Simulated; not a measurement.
With the unnamed program at the LDA level (PAW), PbI2 in the hexagonal phase (P6_3mc; Pb on 2b, I on 2b, I on 2a) relaxes to a = 4.464 Å, c = 13.650 Å. Pb has 6 nearest neighbours from 3.18 Å (octahedral); I on 2b has 3 nearest neighbours from 3.18 Å (trigonal pyramidal); I on 2a has 3 nearest neighbours from 3.18 Å (trigonal pyramidal). Its formation energy from the elements is -0.58 eV/atom, with no fitted shifts.

It is gapped at this level: 1.92 eV (direct). The valence maximum lies at Γ and the conduction minimum at Γ. The screened hybrid HSE06 puts the gap at 2.77 eV. Gap from LDA with spin–orbit coupling: 1.15 eV. The electron mass is 0.21, 0.21, 1.0 mₑ (principal values). The hole mass is 0.46, 0.61, 0.61 mₑ (principal values).

The bulk modulus is 15.5 GPa. Perturbation theory gives ε∞ = 7.32 (xx = yy), 5.92 (zz). Born charges are Pb +3.37, I -1.71 to -1.66 e. Bader charges are Pb +0.84, I -0.42 e.

The workflow started from a Materials Project entry (that database holds measured and hypothetical structures alike); the Crystallography Open Database files this formula in space group No. 186, but the cells were not matched. It is not the phase usual at ambient conditions (space group No. 164). The LDA relaxation kept the symmetry of its start; its stability against distortions is not shown here. A crystal of weakly bound layers computed without a dispersion correction: the cell and the soft elastic constants depend strongly on that. The references are the lowest solids computed at this level, not always the standard phases. Scalar-relativistic: spin–orbit coupling is off unless named, which matters more the heavier the elements.

Potentials: the later of the program's two PAW sets.
